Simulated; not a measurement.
Task: Free-standing sheets of CrSnS3, CrSiTe3-type layer and BrSi, capped honeycomb (chair)-type layer are relaxed with DFT-PBE with PAW potentials. Aligned at the vacuum level, what band offsets and what type of junction result?

Result: CrSnS3: VBM -5.04, CBM -4.82 eV; BrSi: VBM -5.47, CBM -4.28 eV. Valence offset 0.43 eV (CrSnS3 higher), conduction offset 0.54 eV (CrSnS3 lower): type I (straddling).

Mismatch of the primitive lattice constants: 6.272 against 3.975 Å, 57.8 %.

Natural alignment of Kohn–Sham levels: no interface dipole, strain or quasiparticle shift.

Spin orders computed, not proven ground states: CrSnS3, CrSiTe3-type layer ferromagnetic. All cells were relaxed under the symmetry of their starts (and spin orders); stability against distortions was not tested throughout. Scalar-relativistic: spin–orbit coupling is off unless named, which matters more the heavier the elements. Constructed layers (a layer type filled with these elements): CrSnS3, CrSiTe3-type layer; BrSi, capped honeycomb (chair)-type layer.

Potentials: the later of the program's two PAW sets.

Edges and masses are those of Kohn–Sham bands, whose gap is no quasiparticle gap.
